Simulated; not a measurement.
HfB$_{2}$:
```
CELL_PARAMETERS angstrom
      3.13590     0.00000     0.00000
     -1.56795     2.71577     0.00000
      0.00000     0.00000     3.48073
ATOMIC_POSITIONS crystal
  Hf 0.00000 0.00000 0.00000
  B  0.33333 0.66667 0.50000
  B  0.66667 0.33333 0.50000
```

Relaxed with r²SCAN.

Task: Decompose the optical modes at the zone centre into irreducible representations, and say which are infrared and Raman allowed.

Result: Point group 6/mmm: Γ_opt = A2u + B1g + E1u + E2g. Infrared: A2u, E1u. Raman: E2g.

Task: Assign frequencies (DFPT, the unnamed program at the r²SCAN level (PAW)).

Result: E1u 446, A2u 469, B1g 548, E2g 814 cm⁻¹.

Subscripts of B labels follow the axes of the standard setting.

Space group P6/mmm. The cell was relaxed with r²SCAN under the symmetry of its start; of distortions, only those at the zone centre were tested. No spin polarisation was allowed. As this level gives no gap, phonon frequencies hold no LO–TO term and depend on the k-mesh and smearing (Fermi–Dirac, 0.1 eV here). Scalar-relativistic: spin–orbit coupling is off unless named, which matters more the heavier the elements.

Potentials: the later of the program's two PAW sets.
